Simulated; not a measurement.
ZnPd (L1₀ or tetragonal B2, space group No. 123), a = b = 2.9010 Å, c = 3.4294 Å, α = β = γ = 90.00°.

Relaxed with PBE.

Decompose the optical modes at the zone centre into irreducible representations, and say which are infrared and Raman allowed.

Point group 4/mmm: Γ_opt = A2u + Eu. Infrared: A2u, Eu. Raman: none.

Assign frequencies (DFPT, PBE (plane waves, PAW)).

Eu 163, A2u 196 cm⁻¹.

Space group P4/mmm (L1₀ or tetragonal B2). The first step of the workflow began from a Materials Project structure, measured or hypothetical; the Crystallography Open Database files this formula in space group No. 123, but the cells were not matched. Whether it is the stable phase at ambient conditions was not checked. Symmetry was held in the PBE relaxation; of distortions, only those at the zone centre were tested. The run is not spin-polarised. As this level gives no gap, phonon frequencies hold no LO–TO term and depend on the k-mesh and smearing (Fermi–Dirac, 0.1 eV here). Axis ratios of metals converge slowly with the k-mesh, so a and c are less sure than the volume.

Potentials: the later of the program's two PAW sets.
